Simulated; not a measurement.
Input file for the program:

Input:
```yaml
crystal:
  lattice:
    - [-2.4610208332, 2.4610208332, 2.4610208332]
    - [2.4610208332, -2.4610208332, 2.4610208332]
    - [2.4610208332, 2.4610208332, -2.4610208332]
  atoms:
    - { symbol: Ba, position: [0.0, 0.0, 0.0] }
kpoints:
  mp_grid: { grid: [12, 12, 12] }
basis: { xc_grid: 2 }
hamiltonian:
  xc: pbe
  dispersion: d3bj
  pseudopotentials: { paw: { folder: ./paw }, kind: paw }
scf:
  occupations: { method: gaussian, width: 0.1 }
relax:
  f_tol: 0.01
  max_steps: 60
  cell: { stress_tol: 0.004 }
output: { eigenvalues: true }
```

Output (shortened):

```
Pseudopotential: Ba, paw, valence charge 10
Functional definition: PBE
Crystal: 1 atoms, lattice volume = 59.622 Å³
Basis set: ecut = 420 eV, 1157 PW (Γ), exchange–correlation on 60×60×60 points (8 copies of the dense FFT grid, shifted against one another)
Bands: 9, of which v1, the nominal top of the filled ones, is band 5 counted from 1 (4 counted from 0)
Symmetry: 48 space group operations
Space group: Im-3m (ITA 229), of the structure as read, at distance tolerance 3.9e-5 Å
k-points: 72 of 1728
SCF iter   1: F=—  HF=-5949.901143 eV  |F-HF|=—  |Δ(HF+E_count)|=         —  Δρ=5.29e-3  dr2=1.19e-2  ethr=3.10e-3  ⟨swp⟩=7.2  Hψ=5946  notcnv=0
preconditioner: auto → Kerker (q_TF=auto, 2.026 Å⁻¹)
SCF iter   2: F=—  HF=-5949.904344 eV  |F-HF|=—  |Δ(HF+E_count)|=   3.20e-3  Δρ=3.19e-3  dr2=4.88e-3  ethr=1.19e-4  ⟨swp⟩=1.0  Hψ=1225  notcnv=0
SCF iter   3: F=—  HF=-5949.907410 eV  |F-HF|=—  |Δ(HF+E_count)|=   3.07e-3  Δρ=5.41e-4  dr2=2.09e-4  ethr=4.88e-5  ⟨swp⟩=2.8  Hψ=965  notcnv=0
SCF iter   4: F=—  HF=-5949.907532 eV  |F-HF|=—  |Δ(HF+E_count)|=   1.22e-4  Δρ=1.45e-4  dr2=1.30e-5  ethr=2.09e-6  ⟨swp⟩=2.2  Hψ=955  notcnv=0
SCF iter   5: F=—  HF=-5949.907526 eV  |F-HF|=—  |Δ(HF+E_count)|=   5.94e-6  Δρ=3.02e-5  dr2=8.91e-7  ethr=1.30e-7  ⟨swp⟩=2.1  Hψ=976  notcnv=0
SCF iter   6: F=-5949.907526 eV  HF=-5949.907526 eV  |F-HF|=2.01e-8  |Δ(HF+E_count)|=   9.72e-8  Δρ=7.86e-6  dr2=7.58e-8  ethr=1.00e-9  ⟨swp⟩=7.1  Hψ=3892  notcnv=0
SCF 1 converged in 6 iterations: F = -5949.907526 eV  dr2 = 7.58e-8
relax step   1: F+E_penalty+E_count = -5949.90752612 eV  Δ(F+E_penalty+E_count) = +0.000e0 eV  max|allowed force component| = 0.000e0 eV/Å  Δτ_max = 0.0000 Å  P = -0.018 GPa  Ω = 59.622 Å³  (6 SCF iters, dr2 threshold 1.00e-7 eV, accepted)
Crystal: 1 atoms, lattice volume = 59.592 Å³
iter 1 solved again at ethr=7.61e-10 eV; its pass at ethr=3.10e-3 eV (dr2=7.61e-8 eV) is discarded
SCF iter   1: F=—  HF=-5949.907529 eV  |F-HF|=—  |Δ(HF+E_count)|=         —  Δρ=1.03e-5  dr2=1.47e-7  ethr=7.61e-10  ⟨swp⟩=2.8  Hψ=6859  notcnv=0
preconditioner: auto → Kerker (q_TF=auto, 2.026 Å⁻¹)
SCF iter   2: F=—  HF=-5949.907530 eV  |F-HF|=—  |Δ(HF+E_count)|=   6.08e-7  Δρ=6.71e-6  dr2=6.60e-8  ethr=7.61e-10  ⟨swp⟩=1.6  Hψ=776  notcnv=0
SCF iter   3: F=—  HF=-5949.907530 eV  |F-HF|=—  |Δ(HF+E_count)|=   2.36e-8  Δρ=1.45e-6  dr2=1.31e-9  ethr=6.60e-10  ⟨swp⟩=2.2  Hψ=924  notcnv=0
SCF iter   4: F=-5949.907530 eV  HF=-5949.907530 eV  |F-HF|=2.64e-11  |Δ(HF+E_count)|=  3.62e-10  Δρ=2.36e-7  dr2=4.35e-11  ethr=8.20e-12  ⟨swp⟩=4.0  Hψ=2025  notcnv=0
SCF 2 converged in 4 iterations: F = -5949.907530 eV  dr2 = 4.35e-11
relax step   2: F+E_penalty+E_count = -5949.90753002 eV  Δ(F+E_penalty+E_count) = -3.907e-6 eV  max|allowed force component| = 0.000e0 eV/Å  Δτ_max = 0.0000 Å  P = -0.013 GPa  Ω = 59.592 Å³  energy of the carried Pulay correction = +9.351e-7 eV  (4 SCF iters, …
Crystal: 1 atoms, lattice volume = 59.504 Å³
iter 1 solved again at ethr=5.54e-10 eV; its pass at ethr=3.10e-3 eV (dr2=5.54e-8 eV) is discarded
SCF iter   1: F=—  HF=-5949.907536 eV  |F-HF|=—  |Δ(HF+E_count)|=         —  Δρ=2.25e-5  dr2=2.91e-7  ethr=5.54e-10  ⟨swp⟩=3.0  Hψ=7030  notcnv=0
preconditioner: auto → Kerker (q_TF=auto, 2.027 Å⁻¹)
SCF iter   2: F=—  HF=-5949.907537 eV  |F-HF|=—  |Δ(HF+E_count)|=   6.51e-7  Δρ=1.30e-5  dr2=1.02e-7  ethr=5.54e-10  ⟨swp⟩=2.4  Hψ=948  notcnv=0
SCF iter   3: F=—  HF=-5949.907537 eV  |F-HF|=—  |Δ(HF+E_count)|=   8.99e-9  Δρ=1.34e-6  dr2=1.01e-9  ethr=5.54e-10  ⟨swp⟩=2.0  Hψ=1004  notcnv=0
SCF iter   4: F=-5949.907537 eV  HF=-5949.907537 eV  |F-HF|=3.91e-11  |Δ(HF+E_count)|=  8.74e-10  Δρ=3.02e-7  dr2=7.59e-11  ethr=3.15e-12  ⟨swp⟩=4.7  Hψ=2046  notcnv=0
SCF 3 converged in 4 iterations: F = -5949.907537 eV  dr2 = 7.59e-11
relax step   3: F+E_penalty+E_count = -5949.90753661 eV  Δ(F+E_penalty+E_count) = -6.587e-6 eV  max|allowed force component| = 0.000e0 eV/Å  Δτ_max = 0.0000 Å  P = -0.001 GPa  Ω = 59.504 Å³  energy of the carried Pulay correction = +3.649e-6 eV  (4 SCF iters, …
Crystal: 1 atoms, lattice volume = 59.504 Å³
iter 1 solved again at ethr=7.24e-8 eV; its pass at ethr=3.10e-3 eV (dr2=7.24e-6 eV) is discarded
SCF iter   1: F=—  HF=-5949.907533 eV  |F-HF|=—  |Δ(HF+E_count)|=         —  Δρ=7.30e-7  dr2=9.99e-11  ethr=7.24e-8  ⟨swp⟩=3.2  Hψ=8166  notcnv=0
preconditioner: auto → Kerker (q_TF=auto, 2.027 Å⁻¹)
SCF iter   2: F=—  HF=-5949.907533 eV  |F-HF|=—  |Δ(HF+E_count)|=   3.17e-7  Δρ=4.05e-7  dr2=5.03e-11  ethr=9.99e-13 (applied; sched 1.00e-12)  ⟨swp⟩=3.5  Hψ=1325  notcnv=0
SCF iter   3: F=—  HF=-5949.907533 eV  |F-HF|=—  |Δ(HF+E_count)|=  8.00e-11  Δρ=1.18e-7  dr2=1.02e-11  ethr=5.03e-13 (applied; sched 1.00e-12)  ⟨swp⟩=2.4  Hψ=841  notcnv=0
SCF iter   4: F=—  HF=-5949.907533 eV  |F-HF|=—  |Δ(HF+E_count)|=  7.28e-12  Δρ=3.16e-8  dr2=3.48e-13  ethr=1.02e-13 (applied; sched 1.00e-12)  ⟨swp⟩=2.0  Hψ=748  notcnv=0
SCF iter   5: F=-5949.907533 eV  HF=-5949.907533 eV  |F-HF|=2.73e-12  |Δ(HF+E_count)|=  3.64e-12  Δρ=5.71e-9  dr2=1.70e-14  ethr=1.00e-12  ⟨swp⟩=4.9  Hψ=2912  notcnv=0
SCF 4 converged in 5 iterations: F = -5949.907533 eV  dr2 = 1.70e-14
relax step   4: F+E_penalty+E_count = -5949.90753328 eV  Δ(F+E_penalty+E_count) = +3.330e-6 eV  max|allowed force component| = 0.000e0 eV/Å  Δτ_max = 0.0000 Å  P = -0.001 GPa  Ω = 59.504 Å³  stress off target by 6.31e-4 GPa  SCF on the basis re-selected at …
basis re-selected at this cell: Δ(F+E_penalty+E_count) = +3.330e-6 eV, ΔP = +0.000 GPa vs the last step
SCF converged after 5 iterations
Stability not checked: this state was not tested for a lower state beside it, because too few of the mixer's solves of this state at the end of the SCF gave a …
Free energy (F): -5949.907533 eV
Harris-Foulkes:  -5949.907533 eV  (|F-HF|=2.73e-12)
Internal energy: -5949.901093 eV  (E = F + TS)
E sigma→0 (E₀):  -5949.904313 eV
Entropy (-TS):   -0.006441 eV (-6.441 meV/atom)
Fermi energy:    6.282884 eV
--- Per-component energies (eV) ---
  E_band       = -79.594750
  E_kinetic    = 157.445432
  E_local      = -389.354254  (includes V_loc(G=0)·N_el)
  E_nonlocal   = 93.324739
  E_hartree    = 113.409898
  E_xc         = -196.366979
  E_vxc        = -125.764224  (∫ρ·V_xc dr)
  E_paw        = -5195.460886  (= ΣΔE_a)
  E_vpaw       = -42.066235  (= ΣTr[D̂ρ^β])
  E_aug_tail   = -0.000002  (compensation charges beyond the density's cutoff)
  E_ewald      = -532.688432
  E_disp       = -0.210608  (pairwise vdW)
  E_smearing   = -0.006441  (= −TS)
  E_closure    = 0.000000  (closes the sum)
  Σ components = -5949.907533   (vs F -5949.907533, Δ=0.00e0)
  [band-id]    e_kinetic+e_local+e_nonlocal+2·e_hartree+e_vxc+e_vpaw+e_augmentation_tail = -79.594749   (vs E_band -79.594750, Δ=1.66e-6)
--- Forces (eV/Å), atoms counted from 1 ---
  atom   1  Ba     0.00000000     0.00000000     0.00000000
  max |Σ_I F_I| component: 0.0 eV/Å
--- Stress (GPa, compression-positive) ---
       -0.000631       0.000000       0.000000
        0.000000      -0.000631       0.000000
        0.000000       0.000000      -0.000631
  P = ⅓ Tr σ = -0.0006 GPa (-0.006 kbar)
--- Band table (eV; the first three rows and the last of 72) ---
  k-point 0: bands = ["-22.4882", "-7.4009", "-7.4009", "-7.4009", "3.5218", "8.1901", "8.1901", "8.1901", "9.6669"]
  k-point 1: bands = ["-22.4845", "-7.4411", "-7.4130", "-7.4012", "3.6609", "8.0677", "8.1173", "8.3234", "9.4372"]
  k-point 2: bands = ["-22.4743", "-7.5482", "-7.4459", "-7.4020", "4.0479", "7.7828", "7.8283", "8.7154", "9.2654"]
  k-point 71: bands = ["-22.3917", "-7.7809", "-7.7809", "-7.7809", "5.6660", "5.6660", "10.5351", "10.5351", "10.5351"]
--- Relaxed structure (3 steps of the walk, 3 accepted, 1 SCFs on fresh bases) ---
  F+E_penalty+E_count = -5949.90753328 eV   max|allowed force component| = 0.000e0 eV/Å   (the final SCF, on the basis selected at the relaxed cell)
  cell:  # Å, volume = 59.5039 Å³
    - [-2.459395975657782, 2.459395975657782, 2.459395975657782]
    - [2.459395975657782, -2.459395975657782, 2.459395975657782]
    - [2.459395975657782, 2.459395975657782, -2.459395975657782]
  atoms:
    - { symbol: Ba, position: [0.0, 0.0, 0.0] }
```

Cost: very roughly 11 core-seconds on shared cores.

The cell was relaxed with PBE+D3(BJ) under the symmetry of its start. The pairwise dispersion correction was not fitted to metals. Scalar-relativistic: spin–orbit coupling is off unless named, which matters more the heavier the elements.

Potentials: the earlier of the program's two PAW sets.

The program is a plane-wave DFT code.
